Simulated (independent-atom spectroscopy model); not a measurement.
Model calculation of the angle-resolved photoelectron peak ratio of a uniform film on a substrate, with effective attenuation lengths from TPP-2M inelastic mean free paths (nominal band gaps) corrected for elastic scattering by the single-scattering albedo, Dirac-Hartree-Slater cross sections, magic-angle geometry in the dipole approximation. Angles are from the surface normal. Film Al₂O₃ (3.9 g/cm³) on SiC (3.21 g/cm³), photon energy 1486.7 eV, peaks O 1s (film) and C 1s (substrate).

Attenuation lengths: 2.07 nm for the film peak in the film, 2.52 nm for the substrate peak in the film and 2.32 nm in the substrate.

Q: The model is R = R∞·[1 − exp(−d/(L_f cos θ))]/exp(−d/(L_s cos θ)), with L_f and L_s the lengths of the film and substrate peaks in the film, and R∞ = 3.754 the ratio of the two bulk signals. How thick is the film?

```
emission angle (°)  film/substrate ratio
                 0                  2.66
                10                  2.71
                20                  2.87
                30                  3.18
                40                  3.71
                45                  4.12
                50                  4.68
                55                  5.48
```

A: d = 1.2 nm. At normal emission 1 − exp(−d/L_f) = 0.441 and exp(−d/L_s) = 0.622, which gives R ≈ 2.66.
